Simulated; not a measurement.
NbP (NbAs type, space group I4_1md)

```
CELL_PARAMETERS angstrom
     -1.67354     1.67354     5.71338
      1.67354    -1.67354     5.71338
      1.67354     1.67354    -5.71338
ATOMIC_POSITIONS crystal
  Nb 0.99928 0.99928 0.00000
  Nb 0.74928 0.24928 0.50000
  P  0.41672 0.41672 0.00000
  P  0.16672 0.66672 0.50000
```

Equation-of-state scan: isotropic scaling of the cell above, V₀ being its volume. The atoms relax within the cell's symmetry.

Method: PBE (plane waves to 420 eV, PAW, scalar-relativistic). k mesh 19×19×19 (Γ-centred), Fermi-Dirac smearing 0.05 eV. The energy includes the smearing's −TS. Compression counts positive. With the shape held, the modulus is that of even scaling; a crystal free to change shape is softer. At this level the bands of NbP touch or barely overlap. NbP is run without spin polarisation. NbP was placed on the NbAs prototype, the structure in which it is known to crystallise. NbP was relaxed with its symmetry unable to fall. ΔE is measured from the relaxed starting cell. The last digit holds for this mesh only.

```
V (Å³/atom)  ΔE (meV/atom)
-----------  -------------
15.042                38.1
15.202                25.9
15.362                16.3
15.522                 9.0
15.682                 3.9
15.842                 1.0
16.002                 0.0
16.162                 0.9
16.322                 3.7
16.482                 8.1
16.642                14.2
16.802                21.7
16.962            withheld
```

Question: Fit a third-order Birch-Murnaghan form (E₀, V₀, B₀, B₀′ free) to the given rows and predict ΔE at V = 16.962.

Answer: Least squares on the 12 given rows: ΔE = E₀ + (9V₀B₀/16)·y²·[2 + (B₀′ − 4)y], y = (V₀/V)^(2/3) − 1, with V₀ = 16.001 Å³/atom, B₀ = 189.7 GPa (160.2 GPa = 1 eV/Å³; the term in eV is multiplied by 1000), B₀′ = 4.44, E₀ = 0.01 meV/atom; root-mean-square residual 0.03 meV/atom. At 16.962 the fit gives 30.7 meV/atom; the calculation gives 30.8 meV/atom, so the extrapolation is off by -0.1 (-0.3 %). For the pressure the fit gives -9.7 GPa against the computed -9.7 GPa.

(Under strain, the slope of the energy per volume gives the stress and its curvature an elastic modulus.)
